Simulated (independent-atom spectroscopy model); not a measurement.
Simulated ion backscattering from a thin film (Rutherford cross sections with L'Ecuyer screening, mean atomic weights, no energy loss or resonances); ideal resolution, and atoms about as light as the ion give no peak. Conditions: 1.5 MeV ⁴He ions, scattering angle 120°.

Problem. Which composition gives this spectrum?

```csv
energy (keV),relative intensity
1067,14.3
1370,100.0
1416,55.1
```

In this model the signal per atom, relative to the largest, is 0.0433 for the peak at 1067, 0.454 for the peak at 1370, 1.00 for the peak at 1416.

A. CsPb₂Cl₅
B. Cs₂PbCl₆
C. Cs₂Pb₃Cl₁₂
D. Cs₄PbCl₆

Solution. D. Assignments: 1067 Cl, 1370 Cs, 1416 Pb. Intensity over signal per atom gives Cl 14.3/0.0433 ≈ 330, Cs 100.0/0.454 ≈ 220, Pb 55.1/1.00 ≈ 55, in the ratio 6 : 4 : 1.
